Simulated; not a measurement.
Ir₃W, first-principles data

Ir$_{3}$W (Cu3Au type, Pm-3m), a = b = c = 3.856 Å, α = β = γ = 90.00°.

Space group Pm-3m (No. 221), Cu3Au type; conventional cell a = 3.8559 Å, b = 3.8559 Å, c = 3.8559 Å, α = 90.00°, β = 90.00°, γ = 90.00°.

Method: PBEsol in a plane-wave PAW code. Geometry: relaxed at this level of theory. Other levels are named where they apply.

### Cell and energy

- Volume per atom = 14.33 Å³
- Density = 22.03 g/cm³
- Formation energy from the elements (no fitted shifts) = -0.29 eV/atom

### Electronic structure

- Electronic character: metallic (no gap)
- Density of states at the Fermi level: 0.69 states/eV per atom (mean over ±0.08 eV)
- Gap with spin–orbit coupling: none (metallic)

### Mechanics

Bulk modulus (Birch–Murnaghan fit): 381 GPa
Pressure derivative B′: 4.8
Elastic constants (relaxed ions, GPa): C11 = 629, C12 = 258, C44 = 272
Mechanical stability: stable (all eigenvalues of C positive)
Hill bulk and shear moduli: 381 and 233 GPa
Young's modulus: 581 GPa
Poisson's ratio: 0.25
Debye temperature from the elastic constants: 443 K

### Phonons

Highest zone-centre frequency: 20.9 meV
Zone-centre stability: no imaginary mode at Γ

A made-up cell: these elements were put on the sites of a structure type; neither database checked (COD, Materials Project) lists it. COD files the formula under space group No. 194. Whether it is the stable phase at ambient conditions was not checked. The PBEsol relaxation kept the symmetry of its start. The run is not spin-polarised. As this level gives no gap, shear constants depend on the k-mesh and smearing (Fermi–Dirac, 0.1 eV here). As this level gives no gap, phonon frequencies hold no LO–TO term and depend on the k-mesh and smearing (Fermi–Dirac, 0.1 eV here). The references are the lowest solids computed at this level, not always the standard phases. Scalar-relativistic: spin–orbit coupling is off unless named, which matters more the heavier the elements.

Potentials: the earlier of the program's two PAW sets. The files were generated under PBE; for other functionals the program regenerates the frozen cores, and for LDA and PBEsol the local potential too.
